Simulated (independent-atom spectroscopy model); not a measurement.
## Data sheet for BBr₃ from an independent-atom model

Density 3.394 g/cm³ (from a cell in the Crystallography Open Database); formula mass 251 g/mol; mass fractions B 4.3 %, Br 95.7 %.

**Photon attenuation.** Mixture-rule values, computed from tabulated elemental coefficients (Elam et al. 2002): photoabsorption, coherent and incoherent scattering.

| hν (keV) | μ/ρ (cm²/g) | half-value layer (mm) | photo (%) | coherent (%) | incoherent (%) |
| --- | --- | --- | --- | --- | --- |
| 30 | 16.79 | 0.122 | 96.8 | 2.5 | 0.7 |
| 130 | 0.3715 | 5.50 | 59.7 | 9.3 | 31.0 |
| 139 | 0.3256 | 6.27 | 55.7 | 9.4 | 34.9 |
| 140.5 | 0.3190 | 6.40 | 55.0 | 9.4 | 35.6 |
| 150 | 0.2828 | 7.22 | 51.0 | 9.4 | 39.6 |
| 300 | 0.1177 | 17.3 | 15.9 | 6.1 | 78.0 |
| 328 | 0.1096 | 18.6 | 13.3 | 5.5 | 81.3 |
| 356 | 0.1032 | 19.8 | 11.2 | 5.0 | 83.8 |
| 511 | 0.08214 | 24.9 | 5.3 | 3.1 | 91.6 |
| 661.7 | 0.07126 | 28.7 | 3.3 | 2.1 | 94.6 |

**X-ray fluorescence.** Simulated primary fluorescence of a thick homogeneous sample (Sherman equation, xraylib cascade cross sections); no secondary enhancement or detector response. Only a fixed set of main lines is modelled (Kα, Kβ; from Sc Lℓ, Lη, Lα, Lβ1-4,6,15, Lγ1-3; from Gd Mα and Mβ, which are rough), and Siegbahn partners within 80 eV are merged at their weighted mean. Lines under 1 keV or 0.3 % are left out.

Conditions: 17.479 keV photons, incidence 45°, take-off 45° from the surface.

```
energy (keV)  assignment  relative intensity  depth (μm)
      11.908    Br Kα1,2               100.0          21
      13.290    Br Kβ1,3                16.5          22
      13.469      Br Kβ2                 1.3          22
```

The depth is the 1/e sampling depth of each line in this geometry.

**Photoelectron survey.** Peak areas are calculated for a homogeneous solid (computed cross sections, dipole angular factors, TPP-2M paths, tabulated binding energies of the elements, no chemical shifts). The TPP-2M gap parameter is set to 0, which shortens the paths if the solid is an insulator. At this photon energy non-dipole terms are ignored and TPP-2M is extrapolated. Listed are full shells bound by more than 14 eV, with kinetic energy above 150 eV and area above 1 % of the strongest (a doublet is listed only if both partners pass the cuts on binding and kinetic energy, and then whole if its stronger partner passes 1 %); Auger lines and the 2s levels of N, O and F are left out, and shallow levels are bands in real solids.

Conditions: photon energy 9251.7 eV, 54.7° between source and analyser.

```csv
binding energy (eV),assignment,relative intensity
27.0,Br 4s,2.2
182.0,Br 3p3/2,12.2
189.0,Br 3p1/2,6.8
257.0,Br 3s,18.7
1550.0,Br 2p3/2,74.7
1596.0,Br 2p1/2,41.5
1782.0,Br 2s,100.0
```

**Electron-excited X-ray lines.** Simulated for a thin foil from relativistic binary-encounter-Bethe cross sections with tabulated yields, Coster-Kronig feeding and branching; no absorption or detector response. Only a fixed set of main lines is modelled (Kα, Kβ; from Sc Lℓ, Lη, Lα, Lβ1-4,6,15, Lγ1-3; from Gd Mα and Mβ, which are rough), and Siegbahn partners within 80 eV are merged at their weighted mean. Lines under 0.5 % are left out.

Conditions: 300 keV beam, spectrum up to 20 keV.

```
energy (keV)  assignment  relative intensity
       0.183     B Kα1,2                 9.5
       1.293       Br Lℓ                 4.3
       1.339       Br Lη                 1.6
       1.481    Br Lα1,2               100.0
       1.523      Br Lβ6                0.50
       1.526      Br Lβ1                43.0
       1.598    Br Lβ3,4                 5.8
      11.908    Br Kα1,2                75.8
      13.290    Br Kβ1,3                11.6
      13.469      Br Kβ2                0.87
```
